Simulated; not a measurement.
## rocksalt-structured ThSb

Computed with an electronic-structure code (plane waves, PAW, 420 eV cutoff): LDA, scalar-relativistic, no spin polarisation, Γ-centred 8×8×8 mesh, 0.05 eV Gaussian smearing; PAW files: the program's generated set soft_2.

```
Th Sb
1.0
     0.00000    3.12910    3.12910
     3.12910    0.00000    3.12910
     3.12910    3.12910    0.00000
Th Sb
1 1
Direct
  0.50000 0.50000 0.50000
  0.00000 0.00000 0.00000
```

The start was a prototype's sites filled with these elements; the Crystallography Open Database holds the compound in this structure.

```json
{
  "Space group": "Fm-3m (No. 225)",
  "Volume": "30.64 Å³/atom",
  "Band gap": "zero (metallic)"
}
```

Task: What does LDA give for the formation energy from the elements (0 K, uncorrected)?

Result: -0.90 eV/atom.

Task: Estimate the density of states at the Fermi level at this level of theory (LDA).

Result: 0.75 states/(eV·atom).

Task: Estimate the f electrons (orthogonalised atomic orbitals) at this level of theory (LDA).

Result: Th 0.57.

With 27 valence electrons in the calculation's cell and no magnetic order, the bands, two electrons each, can't all be full or empty: band theory demands a metal. (Only strong correlation, outside this picture, could make a Mott insulator of it.) A formal count (Th⁴⁺, Sb³⁻) leaves 1 electron a formula unit beyond the anions' closed shells. It goes into the bands above the anion p states, which fits the metal found.

**The experiment.** The Crystallography Open Database holds a cell as deposited of cubic ThSb (space group Fm-3m), temperature not stated (1963): a = 6.318 Å, 31.52 Å³/atom.

**Against experiment.** LDA gives 6.258 Å and 30.64 Å³/atom, −2.8 % in volume (−0.9 % in length) from the database's cell. LDA overbinds and usually gives cells that are too small. Spin–orbit coupling, left out, also moves the volume of such heavy elements' compounds.

Scalar-relativistic only: spin–orbit splittings of the heavy atoms' levels are missing. Spin polarisation wasn't tried.

Time and hardware: the LDA single point behind this (2 atoms in its input) took 3.4 s (wall time) on 4 threads (processor not recorded). The program was a development build.
